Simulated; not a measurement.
Starting cell, HfO$_{2}$ (space group Pnma):

```
CELL_PARAMETERS angstrom
      5.48554     0.00000     0.00000
      0.00000     3.25577     0.00000
      0.00000     0.00000     6.39680
ATOMIC_POSITIONS crystal
  Hf 0.75433 0.25000 0.11333
  Hf 0.24567 0.75000 0.88667
  Hf 0.74567 0.75000 0.61333
  Hf 0.25433 0.25000 0.38667
  O  0.97496 0.75000 0.33855
  O  0.02504 0.25000 0.66145
  O  0.52504 0.25000 0.83855
  O  0.47496 0.75000 0.16145
  O  0.85930 0.75000 0.92657
  O  0.14070 0.25000 0.07343
  O  0.64070 0.25000 0.42657
  O  0.35930 0.75000 0.57343
```

The atoms are displaced by Q × the pattern below (from a DFPT mode at Γ, largest move 1; Q in Å), at fixed cell.

| atom | x | y | z |
|---|---|---|---|
| Hf1 | -0.006 | 0.000 | 0.047 |
| Hf2 | 0.006 | 0.000 | -0.047 |
| Hf3 | 0.006 | 0.000 | 0.047 |
| Hf4 | -0.006 | 0.000 | -0.047 |
| O5 | 0.009 | 0.000 | -0.562 |
| O6 | -0.009 | 0.000 | 0.562 |
| O7 | -0.009 | 0.000 | -0.562 |
| O8 | 0.009 | 0.000 | 0.562 |
| O9 | 0.156 | 0.000 | -0.988 |
| O10 | -0.156 | 0.000 | 0.988 |
| O11 | -0.156 | 0.000 | -0.988 |
| O12 | 0.156 | 0.000 | 0.988 |

Level of theory: LDA (plane waves to 420 eV, PAW, scalar-relativistic). k mesh 5×8×4 (Γ-centred), Fermi-Dirac smearing 0.05 eV. E stands for the smeared free energy. HfO2 is run without spin polarisation. HfO2 was relaxed with its symmetry unable to fall. Spin-orbit coupling is left out, though Hf is heavy. This is the cotunnite-type high-pressure phase of HfO2, here at zero pressure; the stable phase at ambient conditions is monoclinic (space group No. 14). ΔE is measured from the undisplaced structure.

```tsv
Q (Å)	ΔE (meV/cell)
-0.100	513
-0.067	231
-0.033	58
0.000	0
0.033	60
0.067	245
0.100	559
```

Which DFPT wavenumber at Γ belongs to this mode?
(A) 494 cm⁻¹
(B) 279 cm⁻¹
(C) 582 cm⁻¹
(D) 88 cm⁻¹

C, 582 cm⁻¹. The curvature of the scan gives 582 cm⁻¹

(A displaced cell: forces are minus the slopes of the energy, force constants its curvatures, and phonons follow from these.)
